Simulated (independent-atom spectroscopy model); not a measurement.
# Angle-resolved photoemission from 0.45 nm ZrN on GaAs

Simulated: angle-resolved photoelectron peak ratio of a uniform film on a substrate, with effective attenuation lengths from TPP-2M inelastic mean free paths (nominal band gaps) corrected for elastic scattering by the single-scattering albedo, Dirac-Hartree-Slater cross sections, magic-angle geometry in the dipole approximation. Angles are from the surface normal. Film ZrN (6.88 g/cm³) on GaAs (5.32 g/cm³), photon energy 9251.7 eV, peaks Zr 2s (film) and As 2s (substrate).

Attenuation lengths: 7.80 nm for the film peak in the film, 8.83 nm for the substrate peak in the film and 11.0 nm in the substrate.

The ratio is R = R∞·[1 − exp(−d/(L_f cos θ))]/exp(−d/(L_s cos θ)), with L_f and L_s the first two lengths and R∞ = 2.172 the ratio of the bulk signals, which holds the third.

```tsv
emission angle (°)	film/substrate ratio
0	0.128
10	0.130
20	0.137
30	0.148
40	0.168
45	0.183
50	0.202
55	0.227
```
